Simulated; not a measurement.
TaN:
```cif
data_N3Ta3
_chemical_formula_sum 'Ta3 N3'
_space_group_name_H-M_alt 'P6/mmm'
_space_group_IT_number 191
_space_group_name_Hall '-P 6 2'
_cell_length_a 5.16331
_cell_length_b 5.16331
_cell_length_c 2.89083
_cell_angle_alpha 90.000
_cell_angle_beta 90.000
_cell_angle_gamma 120.000
loop_
_atom_site_label
_atom_site_type_symbol
_atom_site_symmetry_multiplicity
_atom_site_Wyckoff_symbol
_atom_site_fract_x
_atom_site_fract_y
_atom_site_fract_z
_atom_site_occupancy
Ta1 Ta 1 a 0.00000 0.00000 0.00000 1
Ta2 Ta 2 d 0.33333 0.66667 0.50000 1
N1 N 3 f 0.00000 0.50000 0.00000 1
```

Relaxed with LDA.

**Question.** Which orbitals make up the states near the Fermi level in LDA in a plane-wave PAW code?

**Answer.** Within 0.5 eV of the Fermi level: Ta 5d 78 %, N 2p 13 %. Projections are on Löwdin-orthogonalised atomic valence shells; empty p or d shells of many metals are not among them.

**Question.** Tabulate the density of states.

**Answer.** States/eV per cell of 6 atoms, in 0.25 eV bins, energy from the Fermi level.

```
E (eV)  total  Ta 5d  N 2p  Ta 6s
------  -----  -----  ----  -----
-7.85    4.07   1.32  2.35   0.21
-7.60    2.30   0.78  1.32   0.09
-7.35    2.58   0.92  1.48   0.07
-7.10    3.73   1.27  2.21   0.09
-6.85    3.19   1.09  1.88   0.09
-6.60    5.30   1.87  3.13   0.07
-6.35    5.15   1.78  3.13   0.07
-6.10    5.59   1.75  3.50   0.11
-5.85    4.03   1.21  2.49   0.17
-5.60    3.54   1.17  2.06   0.18
-5.35    2.23   0.78  1.25   0.13
-5.10    1.91   0.53  1.23   0.08
-4.85    2.13   0.60  1.40   0.06
-4.60    2.94   0.97  1.84   0.04
-4.35    2.28   0.74  1.45   0.03
-4.10    2.20   0.70  1.42   0.02
-3.85    2.27   0.73  1.47   0.02
-3.60    2.08   0.60  1.39   0.05
-3.35    2.11   0.77  1.19   0.10
-3.10    2.69   0.98  1.54   0.10
-2.85    1.77   0.92  0.71   0.10
-2.60    1.45   0.83  0.48   0.09
-2.35    1.40   0.85  0.40   0.09
-2.10    1.61   1.06  0.35   0.11
-1.85    1.78   1.20  0.32   0.15
-1.60    2.21   1.48  0.37   0.20
-1.35    1.61   1.12  0.33   0.09
-1.10    1.62   1.20  0.29   0.07
-0.85    2.27   1.70  0.38   0.11
-0.60    4.29   3.22  0.65   0.23
-0.35    1.92   1.52  0.20   0.11
-0.10    0.55   0.40  0.09   0.03
0.15     0.88   0.69  0.13   0.02
0.40     1.21   0.97  0.16   0.02
0.65     1.95   1.54  0.23   0.04
0.90     2.91   2.35  0.31   0.06
1.15     3.34   2.70  0.38   0.06
1.40     3.06   2.45  0.37   0.07
1.65     2.96   2.33  0.39   0.08
1.90     4.16   3.22  0.56   0.12
2.15     4.38   3.37  0.57   0.16
2.40     4.29   3.33  0.52   0.17
2.65     6.78   5.34  0.81   0.22
2.90     5.91   4.61  0.82   0.14
3.15     6.38   4.61  1.15   0.16
3.40     5.25   3.82  0.87   0.19
3.65     6.70   4.89  0.96   0.32
3.90     6.82   5.02  0.86   0.44
4.15     3.88   2.64  0.60   0.39
4.40     3.00   1.69  0.49   0.56
4.65     2.19   1.09  0.35   0.49
```

The workflow started from an entry of the Crystallography Open Database (COD), which files this formula under 5 space groups. It is not the phase usual at ambient conditions (space group No. 189). The cell was relaxed with LDA under the symmetry of its start. At this level the phase is dynamically unstable (imaginary phonons). The run is not spin-polarised. Scalar-relativistic: spin–orbit coupling is off unless named, which matters more the heavier the elements.

Potentials: the earlier of the program's two PAW sets. The files were generated under PBE; for other functionals the program regenerates the frozen cores, and for LDA and PBEsol the local potential too.
